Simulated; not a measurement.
K₂Se:
```
CELL_PARAMETERS angstrom
      0.00000     3.87325     3.87325
      3.87325     0.00000     3.87325
      3.87325     3.87325     0.00000
ATOMIC_POSITIONS crystal
  K  0.25000 0.25000 0.25000
  K  0.75000 0.75000 0.75000
  Se 0.00000 0.00000 0.00000
```

Relaxed with PBE. Special points in fractions of this cell's reciprocal vectors: Γ (0.000, 0.000, 0.000); X (0.500, 0.000, 0.500); U (0.625, 0.250, 0.625); K (0.375, 0.375, 0.750); L (0.500, 0.500, 0.500); W (0.500, 0.250, 0.750).

Problem. List the band energies nearest the valence-band maximum at these points for PBE in a plane-wave PAW code.

Solution. In eV from the valence-band maximum; about four levels below and three above (degenerate sets whole), none deeper than 8.9 eV; points with the same levels are listed once.

```csv
k,below,above
Γ,-0.11 -0.11 -0.11,2.09 5.31 5.31
X,-0.73 0.00 0.00,3.37 4.90 6.37
U,-0.54 -0.22 0.00,3.62 5.09 6.02
L,-0.64 -0.02 -0.02,4.41 4.65 5.50 5.50
W,-0.38 -0.38 -0.02,3.61 5.47 5.47
```

Space group Fm-3m (anti-fluorite). The first step of the workflow began from a Materials Project structure, measured or hypothetical; the Crystallography Open Database files this formula in space group No. 225, but the cells were not matched. Its standing as an ambient phase is unchecked. The PBE relaxation kept the symmetry of its start; whether a distortion lowers the energy is not shown. Spin–orbit coupling is left out wherever it is not named.

Potentials: the later of the program's two PAW sets.
